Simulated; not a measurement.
Relaxed candidate structures of TePb:

A. F-43m (No. 216), cF8, zinc blende type; a = b = c = 7.206 Å, α = β = γ = 90.00°; Te 4d (0.750, 0.750, 0.750); Pb 4a (0.000, 0.000, 0.000)

B. Fm-3m (No. 225), cF8, rock salt type; a = b = c = 6.4419 Å, α = β = γ = 90.00°; Te 4a (0.000, 0.000, 0.000); Pb 4b (0.500, 0.500, 0.500)

C. P6₃/mmc (No. 194), hP4, NiAs type; a = b = 4.4674 Å, c = 7.8549 Å, α = β = 90.00°, γ = 120.00°; Te 2c (0.333, 0.667, 0.250); Pb 2a (0.000, 0.000, 0.000)

Problem. Put the candidates in order of energy per atom, lowest first, for PBEsol (plane waves to 420 eV, PAW, scalar-relativistic).

Solution. B (reference, the lowest of the structures calculated here), C (+0.04 eV/atom), A (+0.282 eV/atom)

Problem. Which candidates are metallic at this level, and what gaps do the others have?

Solution. No gap: C. A: 0.45 eV (no spin-orbit coupling); B: 0.65 eV (no spin-orbit coupling).

Each run could gain symmetry but not lose that of its start, so entries can be saddle points. From databases, or of a type measured for this composition: Fm-3m, cF8, rock salt type; P6₃/mmc, hP4, NiAs type; the others are generated cells (placed on structure types, drawn at random, substituted or restacked) that were not matched to a known phase here. Static energies at zero pressure. The runs use different k-meshes, so differences are rounded accordingly. No spin polarisation in the result. Without spin-orbit coupling the bands of the heavy element are not split, so the gap can be far off.
